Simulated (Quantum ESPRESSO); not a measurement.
Field gradients of Ba₂H₂BrCl from PBE PAW (JTH datasets; density from pw.x of a modified build of Quantum ESPRESSO, gradients reconstructed from it by a script). The input of pw.x:

```
&CONTROL
  calculation = 'scf'
  prefix = 'x'
  pseudo_dir = './pseudo'
  outdir = './out'
  tprnfor = .true.
/
&SYSTEM
  ibrav = 0
  nat = 6
  ntyp = 4
  ecutwfc = 60
  ecutrho = 240
  occupations = 'fixed'
  nbnd = 22
/
&ELECTRONS
  conv_thr = 1e-11
/
ATOMIC_SPECIES
Ba 137.327 Ba.GGA_PBE-JTH.UPF
H 1.008 H.GGA_PBE-JTH.UPF
Br 79.904 Br.GGA_PBE-JTH.UPF
Cl 35.450 Cl.GGA_PBE-JTH.UPF
CELL_PARAMETERS angstrom
    4.501767420000     0.000000000000     0.000000000000
    0.000000000000     4.501767420000     0.000000000000
    0.000000000000     0.000000000000     7.427034929000
ATOMIC_POSITIONS crystal
Ba     0.000000000000     0.500000000000     0.802891967800
Ba     0.500000000000     0.000000000000     0.201481079300
H      0.500000000000     0.500000000000     0.000738062300
H      0.000000000000     0.000000000000     0.000738062300
Br     0.500000000000     0.000000000000     0.653259753200
Cl     0.000000000000     0.500000000000     0.340891075000
K_POINTS automatic
5 5 3 0 0 0
```
The cell was made here from a computed Materials Project entry: one of 2 Cl replaced by Br, cell and atoms relaxed (PBE without dispersion, pw.x of Quantum ESPRESSO, symmetry kept). The parent is BaHCl in P4/nmm; whether this form has been observed was not checked. The swapped cell is a model, not a known phase. Stability against distortions was not tested.

Vzz is the sum of three terms, each taken along its main axis: the smooth valence density, the ions (nucleus and frozen core) with the augmentation charges of all other spheres, and the all-electron minus smooth density in the atom's own sphere. The split hangs on the datasets.  Cores are frozen. Against all-electron runs on small test molecules, this scheme's |Vzz| missed by −5 % on Br, −3 to −9 % on Cl. Ba had no test against all-electron runs. Spin–orbit coupling is left out, a limit on Ba.

| site | smooth valence density | ions and other spheres | own sphere | Vzz (a.u.) |
|---|---|---|---|---|
| Ba1 (atom 1) | 0.012 | -0.011 | (withheld) | (withheld) |
| Ba2 (atom 2) | 0.021 | -0.021 | (withheld) | (withheld) |
| Br (atom 5) | -0.004 | 0.002 | (withheld) | (withheld) |
| Cl (atom 6) | 0.010 | -0.014 | (withheld) | (withheld) |

### Question
Fill in the missing entries.

### Answer

- Ba1 (atom 1), own sphere: 0.264
- Ba1 (atom 1), Vzz (a.u.): 0.265
- Ba2 (atom 2), own sphere: 0.094
- Ba2 (atom 2), Vzz (a.u.): 0.095
- Br (atom 5), own sphere: -0.105
- Br (atom 5), Vzz (a.u.): -0.107
- Cl (atom 6), own sphere: -0.072
- Cl (atom 6), Vzz (a.u.): -0.076
